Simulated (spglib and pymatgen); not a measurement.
Input:

```xyz
6
Lattice="3.6912 0.0000 0.0000 0.0000 3.6912 0.0000 0.0000 0.0000 10.1454" Properties=species:S:1:pos:R:3 pbc="T T T"
Zr     0.0000     1.8456     2.9411
Zr     1.8456     0.0000     7.2042
Si     1.8456     1.8456     5.0727
Si     0.0000     0.0000     5.0727
Te     1.8456     0.0000     1.5787
Te     0.0000     1.8456     8.5666
```

Question: What is the symmetry of this crystal? Give space group, standard cell and sites.

Answer: Tetragonal, point group 4/mmm, Pearson symbol tP6; the primitive cell holds 6 atoms. Sites, in one of the equivalent choices of origin:

Space group P4/nmm, origin choice 1 (No. 129); a = 3.691 Å, b = 3.691 Å, c = 10.145 Å, α = 90.00°, β = 90.00°, γ = 90.00°

| atom | site | symmetry | x | y | z |
|---|---|---|---|---|---|
| Zr | 2c | 4mm | 0.0000 | 0.5000 | 0.2899 |
| Si | 2b | -4m2 | 0.5000 | 0.5000 | 0.5000 |
| Te | 2c | 4mm | 0.5000 | 0.0000 | 0.1556 |

The structure is the DFT-relaxed one (GGA, GGA+U or r2SCAN) of Materials Project entry mp-19917. By spglib and pymatgen, symprec 0.01 Å.
